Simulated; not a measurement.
Ta2O5:
```
Ta2O5
1.0
    3.66538     0.00000     0.00000
    0.00000     3.85670     0.00000
    0.00000     0.00000     6.45478
Ta O
2 5
Cartesian
  1.83269   0.00000   3.22739
  0.00000   0.00000   0.00000
  1.83269   1.92835   3.22739
  0.00000   0.00000   4.38703
  0.00000   0.00000   2.06775
  0.00000   1.92835   0.00000
  1.83269   0.00000   0.00000
```

Relaxed with r²SCAN.

### Question
Give the Bader charges and basin volumes of the independent atoms, the unnamed program at the r²SCAN level (PAW).

### Answer


| atom | Bader charge (e) | Bader volume (Å³) |
|---|---|---|
| Ta1 | +3.07 | 10.4 |
| Ta2 | +3.10 | 8.6 |
| O3 | -1.16 | 15.9 |
| O4 | -1.26 | 13.7 |
| O6 | -1.23 | 15.4 |
| O7 | -1.25 | 13.6 |

Space group Pmmm. The first step of the workflow began from a Materials Project structure, measured or hypothetical; the Crystallography Open Database copy checked does not list it. COD files the formula under space group No. 49. Whether it is the stable phase at ambient conditions was not checked. The r²SCAN relaxation kept the symmetry of its start. At this level the phase is dynamically unstable (imaginary phonons). The run is not spin-polarised. Scalar-relativistic: spin–orbit coupling is off unless named, which matters more the heavier the elements.

Potentials: the earlier of the program's two PAW sets. The files were generated under PBE; for other functionals the program regenerates the frozen cores, and for LDA and PBEsol the local potential too.
